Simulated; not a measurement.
Values for one crystal, relaxed and computed with PBEsol in a plane-wave PAW code; other levels are named.

```yaml
volume_per_atom: 14.90 Å³
electronic_character: metallic (no gap)
Density of states at the Fermi level: 0.98 states/eV per atom (mean over ±0.08 eV)
Gap with spin–orbit coupling: none (metallic)
Bulk modulus (Birch–Murnaghan fit): 301 GPa
Formation energy from the elements (no fitted shifts): -0.29 eV/atom
Pressure derivative B′: 4.8
```

Q: Which compound is it?
(A) BePt, nearly CsCl type
(B) MoPt, L1₀ or tetragonal B2
(C) PtW, rock salt
(D) MoPd, rock salt

A: B, MoPt, L1₀ or tetragonal B2

Space group P4/mmm (L1₀ or tetragonal B2). The start of the workflow was typed in or built on a structure type; neither database checked (COD, Materials Project) lists it. Its standing as an ambient phase is unchecked. Symmetry was held in the PBEsol relaxation; of distortions, only those at the zone centre were tested. The run is not spin-polarised. The references are the lowest solids computed at this level, not always the standard phases. Scalar-relativistic: spin–orbit coupling is off unless named, which matters more the heavier the elements.

Potentials: the earlier of the program's two PAW sets. The files were generated under PBE; for other functionals the program regenerates the frozen cores, and for LDA and PBEsol the local potential too.
